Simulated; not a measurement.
MgIn2O4:
```xyz
7
Lattice="-2.3854 2.3854 4.9482 2.3854 -2.3854 4.9482 2.3854 2.3854 -4.9482" Properties=species:S:1:pos:R:3 pbc="T T T"
In     0.0000     0.0000     4.9482
In     2.3854     0.0000     2.4741
Mg     0.0000     0.0000     0.0000
O      3.5049     1.0417     1.0977
O     -1.1195     1.3438     6.0458
O      1.0417     1.2660    -1.0977
O      1.3438     1.1195     3.8505
```

Relaxed with PBEsol. Special points in fractions of this cell's reciprocal vectors: Γ (0.000, 0.000, 0.000); X (0.000, 0.000, 0.500); P (0.250, 0.250, 0.250); N (0.000, 0.500, 0.000); M (0.500, 0.500, -0.500); S (0.308, 0.692, -0.308); S0 (-0.308, 0.308, 0.308); R (-0.116, 0.116, 0.500); G (0.500, 0.500, -0.116).

Question: List the band energies nearest the valence-band maximum at these points for DFT-PBEsol with spin–orbit coupling with PAW potentials.

Answer: In eV from the valence-band maximum; about four levels below and three above (degenerate sets whole), none deeper than 8.9 eV; points with the same levels are listed once.

```tsv
k	below	above
Γ	-0.07 -0.07 -0.06 -0.06	1.40 1.40 5.83 5.83
X	-0.21 -0.21 0.00 0.00	4.66 4.66 4.92 4.92
P	-0.22 -0.21 0.00 0.00	4.64 4.68 4.89
N	-0.38 -0.38 -0.22 -0.22	3.87 3.87 5.01 5.01
M	-0.26 -0.26 -0.26 -0.26	3.75 3.75 4.11 4.11
S	-0.34 -0.32 -0.22 -0.21	4.13 4.15 4.96
R	-0.23 -0.23 -0.05 -0.05	4.62 4.64 4.86
```

Space group I-4. A made-up cell: these elements were put on the sites of a structure type; neither database checked (COD, Materials Project) lists it. Its standing as an ambient phase is unchecked. Symmetry was held in the PBEsol relaxation. At this level the phase is mechanically unstable.

Potentials: the earlier of the program's two PAW sets. The files were generated under PBE; for other functionals the program regenerates the frozen cores, and for LDA and PBEsol the local potential too.
